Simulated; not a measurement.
The relaxed structure here is a generated cell of ZrRu: the first start was made by placing the elements on the sites of a structure type, and the end was not matched to a known phase here, so it may be hypothetical.

A relaxed structure of ZrRu. Space group Imma (No. 74). These are PBEsol (plane waves to 420 eV, PAW, scalar-relativistic) values and carry that method's errors.

```xyz
4
Lattice="-1.6302 2.1908 4.7666 1.6302 -2.1908 4.7666 1.6302 2.1908 -4.7666" Properties=species:S:1:pos:R:3 pbc="T T T"
Ru     0.0000     3.2861     1.1586
Ru     1.6302    -1.0954     3.6081
Zr     0.0000     1.0954     3.6365
Zr     1.6302     1.0954     1.1301
```

```yaml
volume_per_atom: 17.02 Å³
band_gap: no gap (metallic)
Density of states at the Fermi level: about 0.87 states/eV/atom (0.05 eV Fermi–Dirac broadening, 18×18×18 k-mesh)
shortest_distances: Ru–Zr 2.73 Å; Ru–Ru 2.94 Å; Zr–Zr 2.99 Å
k-mesh: 18×18×18
```

Band energies at high-symmetry points (eV from the Fermi level; labels of this space group; no spin-orbit coupling), from −5 eV up to 1.4 eV:

| point | energies |
|---|---|
| Γ | -4.64 -4.13 -3.99 -3.22 -3.07 -2.64 -1.91 -1.67 -1.60 -1.30 0.61 1.29 |
| X | -4.93 -4.78 -4.75 -4.65 -4.56 -2.90 -2.73 -2.48 -2.02 -1.40 -0.03 0.02 1.24 |
| F2 | -3.53 -3.43 -3.12 -3.04 -2.51 -2.41 -2.30 -2.23 -1.78 -1.53 -1.17 -0.52 -0.16 0.68 1.24 1.32 |
| Σ0 | -3.53 -3.43 -3.12 -3.04 -2.51 -2.41 -2.30 -2.23 -1.78 -1.53 -1.17 -0.52 -0.16 0.68 1.24 1.32 |
| Y0 | -4.36 -3.86 -3.55 -3.52 -3.48 -2.41 -2.23 -1.55 -1.53 -1.45 -1.13 -1.10 -0.35 0.85 0.94 |
| U0 | -4.36 -3.86 -3.55 -3.52 -3.48 -2.41 -2.23 -1.55 -1.53 -1.45 -1.13 -1.10 -0.35 0.85 0.94 |
| R | -3.52 -3.26 -3.09 -2.92 -2.80 -2.34 -2.01 -1.92 -1.92 -1.70 -1.18 -0.37 0.01 0.49 0.69 0.98 |
| W | -4.27 -4.27 -4.08 -4.08 -2.99 -2.99 -2.72 -2.72 -0.62 -0.62 0.27 0.27 0.82 0.82 |

No spin polarisation in the result.

It was reached from a disturbed copy of a I4₁/amd (No. 141) cell, against which it lies -0.07 eV/atom.
